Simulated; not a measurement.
Ta2BN:
```xyz
4
Lattice="1.5801 0.9123 5.1829 -1.5801 0.9123 5.1829 0.0000 -1.8246 5.1829" Properties=species:S:1:pos:R:3 pbc="T T T"
Ta     0.0000     0.0000    11.6245
Ta     0.0000     0.0000     3.9241
N      0.0000     0.0000     7.7743
B      0.0000     0.0000     0.0000
```

Relaxed with PBEsol. Special points in fractions of this cell's reciprocal vectors: Γ (0.000, 0.000, 0.000); T (0.500, 0.500, 0.500); H2 (0.813, 0.187, 0.500); H0 (0.500, -0.187, 0.187); L (0.500, 0.000, 0.000); S0 (0.344, -0.344, 0.000); S2 (0.656, 0.000, 0.344); F (0.500, 0.000, 0.500).

**Question.** List the band energies nearest the Fermi level at these points for DFT-PBEsol with spin–orbit coupling with PAW potentials.

**Answer.** In eV from the Fermi level; about four levels below and three above (degenerate sets whole), none deeper than 8.9 eV; points with the same levels are listed once.

| k | below | above |
|---|---|---|
| Γ | -0.51 -0.51 -0.51 -0.51 | 0.83 0.83 0.83 0.83 |
| T | -3.06 -3.06 -2.86 -2.86 | 0.14 0.14 0.16 0.16 |
| H2 | -4.34 -4.34 -3.21 -3.21 | 0.06 0.06 0.87 0.87 |
| L | -2.68 -2.68 -1.30 -1.30 | 0.40 0.40 3.18 3.18 |
| S0 | -4.28 -4.28 -3.24 -3.24 | 0.11 0.11 1.53 1.53 |
| F | -1.86 -1.86 -1.32 -1.32 | 2.69 2.69 2.81 2.81 |

Space group R-3m. The start of the workflow was typed in or built on a structure type; neither database checked (COD, Materials Project) lists it. Its standing as an ambient phase is unchecked. Symmetry was held in the PBEsol relaxation; its stability against distortions is not shown here. The run is not spin-polarised.

Potentials: the earlier of the program's two PAW sets. The files were generated under PBE; for other functionals the program regenerates the frozen cores, and for LDA and PBEsol the local potential too.
